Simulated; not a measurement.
**Sn2PbSe3 (C2/m) at 2 levels of theory**

One geometry, relaxed with PBE; plane waves with PAW potentials, scalar-relativistic. No spin polarisation. Gaps are the least over mesh and band path; pressure is positive in compression.

```
Sn Pb Se
1.0
     7.44622   -2.15565   -0.04971
     7.44622    2.15565   -0.04971
    -7.25929    0.00000   10.72680
Sn Pb Se
4 2 6
Direct
  0.62416 0.62416 0.99411
  0.29924 0.29924 0.66387
  0.70076 0.70076 0.33613
  0.37584 0.37584 0.00589
  0.95482 0.95482 0.32824
  0.04518 0.04518 0.67176
  0.03720 0.03720 0.17723
  0.70755 0.70755 0.85196
  0.36712 0.36712 0.50720
  0.96280 0.96280 0.82277
  0.63288 0.63288 0.49280
  0.29245 0.29245 0.14804
```

| level | cutoff (eV) | k mesh | gap (eV) | pressure (GPa) |
| --- | --- | --- | --- | --- |
| PBE | 420 | 8×8×4 | 0.61 | 0.0 |

What comes out on the same cell with PBEsol?

```tsv
level	cutoff (eV)	k mesh	gap (eV)	pressure (GPa)
PBEsol	420	8×8×4	0.55	-2.7
```

Spin-orbit coupling matters for the bands of heavy elements and is left out. The cell holds layers, chains or molecules and no dispersion correction was added, so their binding is poorly described.

It was reached by relaxing an invented guess, and it needn't be the stable form of this composition.

Wall time of the runs with 12 atoms in the input, where recorded: PBEsol single point, 4.9 min; PBE single point, 5 min; PBE cell relaxation, 8.1 min. They ran on 4 threads of Arm Neoverse V1. Each time covers all that its run computed. The hosts were shared with other jobs. The program was a development build.
